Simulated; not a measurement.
**Relaxing AcN (wurtzite structure)**

Level of theory: DFT, PBEsol, scalar-relativistic, no spin polarisation; plane waves to 600 eV with PAW datasets, 8×8×6 k-mesh, Gaussian smearing of 0.05 eV. The datasets are the program's generated set soft_2.

This is a trial structure made by placing the elements on a prototype's sites, so it needn't be the stable form.

The first cell:

```cif
data_structure
_symmetry_space_group_name_H-M 'P 1'
_symmetry_Int_Tables_number 1
_cell_length_a 4.3058
_cell_length_b 4.3058
_cell_length_c 7.0519
_cell_angle_alpha 90.000
_cell_angle_beta 90.000
_cell_angle_gamma 120.000
_cell_volume 113.23
loop_
_atom_site_label
_atom_site_type_symbol
_atom_site_fract_x
_atom_site_fract_y
_atom_site_fract_z
_atom_site_occupancy
Ac1 Ac 0.66667 0.33333 0.00000 1
Ac2 Ac 0.33333 0.66667 0.50000 1
N1 N 0.66667 0.33333 0.62520 1
N2 N 0.33333 0.66667 0.12520 1
```

The first steps of the search for zero pressure:

```
run   level  k-mesh        kind  V (Å³/atom)  P (GPa)  gap on the mesh (eV)
  1  PBEsol   6×6×4  fixed cell        28.31     -9.3                  0.18
```

(1) At which volume does PBEsol reach zero pressure?

Answer:

(1) About 24.3 Å³/atom, about 14 % under the start.

The steps that followed:

```
run   level  k-mesh                                   kind  V (Å³/atom)  P (GPa)  E − E(final) (meV/atom)  gap on the mesh (eV)
  2  PBEsol   6×6×4  shape and atoms relaxed, volume fixed        28.31     -9.5                        –                  0.13
  3  PBEsol   6×6×4  shape and atoms relaxed, volume fixed        26.89     -6.9                        –                  0.07
  4  PBEsol   6×6×4  shape and atoms relaxed, volume fixed        25.55     -3.8                        –                 metal
  5  PBEsol   6×6×4  shape and atoms relaxed, volume fixed        24.27      0.1                        –                 metal
  6  PBEsol   8×8×6  shape and atoms relaxed, volume fixed        24.27     -0.1                      0.0                 metal
```

The final structure (symmetry read at 0.01 Å). The structure is hexagonal, space group P6_3mc (No. 186). The conventional cell has a = 4.243 Å, b = 4.243 Å, c = 6.227 Å, α = 90.00°, β = 90.00°, γ = 120.00°. Ac (site symmetry 3m) has 4 N at 2.52 to 2.53 Å as nearest neighbours. N (site symmetry 3m) has 4 Ac at 2.52 to 2.53 Å as nearest neighbours. (Neighbours are counted to 15 % beyond the shortest distance.)

At the final geometry the gap, band path included, is zero (metallic). The equation of state gives B0 = 79 GPa and B0′ = 2.9. Against the elements' standard states, run alike and uncorrected, the formation energy is -1.12 eV/atom. The runs in the table took roughly 5 core-minutes.

**Why it comes out so.**

Formal charges Ac³⁺, N³⁻ balance and leave closed shells on every ion, yet the run finds no gap: the anions' valence bands overlap the cations' empty bands by 0.1 eV on the mesh. Semilocal functionals make gaps too small, by up to about 1 eV in such compounds, so the real crystal may have a narrow gap or be a semimetal.

Scalar-relativistic only: spin–orbit splittings of the heavy atoms' levels are missing.
